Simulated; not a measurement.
With r²SCAN in a plane-wave PAW code, NbO in the cubic phase (Pm-3m; Nb on 3c, O on 3d) relaxes to a = 4.217 Å. Nb has 4 nearest neighbours from 2.11 Å (square planar); O has 4 nearest neighbours from 2.11 Å (square planar). Against the elements it lies at -2.20 eV/atom, with no fitted shifts.

Electronic character: metallic (no gap).

The workflow started from a Materials Project entry (that database holds measured and hypothetical structures alike); the Crystallography Open Database files this formula in space group No. 221, but the cells were not matched. Whether it is the stable phase at ambient conditions was not checked. Symmetry was held in the r²SCAN relaxation; its stability against distortions is not shown here. No spin polarisation was allowed. With an odd number of electrons in the cell and no spin polarisation, the count alone makes it a metal. The references are the lowest solids computed at this level, not always the standard phases (solids in place of the gases). Spin–orbit coupling is left out wherever it is not named.

Potentials: the later of the program's two PAW sets.
